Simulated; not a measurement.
TiS₂:
```
CELL_PARAMETERS angstrom
      3.41480     0.00000     0.00000
     -1.70740     2.95731     0.00000
      0.00000     0.00000     5.78908
ATOMIC_POSITIONS crystal
  Ti 0.00000 0.00000 0.00000
  S  0.33333 0.66667 0.24213
  S  0.66667 0.33333 0.75787
```

Relaxed with r²SCAN+D4. Special points in fractions of this cell's reciprocal vectors: Γ (0.000, 0.000, 0.000); M (0.500, 0.000, 0.000); K (0.333, 0.333, 0.000); A (0.000, 0.000, 0.500); L (0.500, 0.000, 0.500); H (0.333, 0.333, 0.500).

### Question
List the band energies nearest the valence-band maximum at these points for DFT-r²SCAN+D4 with PAW potentials.

### Answer
In eV from the valence-band maximum; about four levels below and three above (degenerate sets whole), none deeper than 8.9 eV; points with the same levels are listed once.

```csv
k,below,above
Γ,-3.04 -3.04 -0.19 0.00 0.00,0.62 0.62 1.18
M,-2.99 -2.88 -2.63 -1.69,0.41 1.69 2.11
K,-4.27 -4.27 -2.71 -2.71 -2.50,1.32 1.96 1.96
A,-3.01 -3.01 -2.38 -0.13 -0.13,0.61 0.61 1.75
L,-3.02 -2.93 -1.44 -1.41,0.17 1.68 2.08
H,-4.04 -3.05 -2.35 -2.35,1.34 1.71 1.71
```

Space group P-3m1 (CdI2 type). The cell was relaxed with r²SCAN+D4 under the symmetry of its start; phonons on a q-mesh show no instability. No spin polarisation was allowed.

Potentials: the later of the program's two PAW sets.
